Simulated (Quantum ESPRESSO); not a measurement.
TlIO3, space group R3m (No. 160):

```xyz
5
Lattice="3.1508 1.8191 2.6554 -3.1508 1.8191 2.6554 0.0000 -3.6382 2.6554" Properties=species:S:1:pos:R:3 pbc="T T T"
Tl     0.0000     0.0000     0.0697
I      0.0000     0.0000     3.9980
O      1.3907     0.8029     4.8516
O     -1.3907     0.8029     4.8516
O      0.0000    -1.6059     4.8516
```
The cell comes from the Materials Project (a computed structure). It is TlIO3 in R3m; whether this form has been observed was not checked. Stability against distortions was not tested. Forces on the atoms reach 3.19 eV/Å at this level.

| site | Wyckoff letter | site symmetry |
|---|---|---|
| Tl | a | 3m |
| I | a | 3m |
| O | b | m |

Cores are frozen. Against all-electron runs on small test molecules, this scheme's |Vzz| missed by −2 to +6 % on O. Tl, I had no test against all-electron runs. Spin–orbit coupling is left out, a limit on Tl, I.

Where does symmetry force the field gradient to vanish or to be axial, and what does PBE PAW (JTH datasets; density from pw.x of a modified build of Quantum ESPRESSO, gradients reconstructed from it by a script) give?


```csv
site,by symmetry,Vzz (a.u.),η_Q
Tl,"axial, η = 0 (an axis of order 3 or more)",-0.046,0.00
I,"axial, η = 0 (an axis of order 3 or more)",-5.714,0.00
O,η is free,1.506,0.04
```
